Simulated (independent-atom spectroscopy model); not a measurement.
# SrTl₂O₄: electron backscattering and penetration

Material: SrTl₂O₄, density 9.12 g/cm³ (from a DFT-relaxed cell). Monte Carlo simulation with 6000 electron tracks, free-atom Dirac elastic cross sections and the Joy-Luo stopping power; no straggling, secondaries or channelling.

Input settings:

```yaml
task: "sem"
elements: ["Sr", "Tl", "O"]
counts: [1, 2, 4]
density: 9.12   # g/cm^3
beam_energy: [3, 5, 7]   # keV
tilt: 0   # deg
```

Beam tilt 0° from the normal.

| beam (keV) | backscatter coefficient | mean exit energy / beam energy | depth holding 99 % of tracks (nm) | median deposition depth (nm) | radius holding 90 % of exits (nm) |
| --- | --- | --- | --- | --- | --- |
| 3 | 0.37 | 0.72 | 66 | 19 | 28 |
| 5 | 0.39 | 0.72 | 130 | 38 | 63 |
| 7 | 0.38 | 0.74 | 220 | 64 | 110 |

Run: 0.37 s of CPU time on 1 thread of Intel(R) Xeon(R) Processor @ 2.60GHz (shared host), peak memory 0.87 GiB.
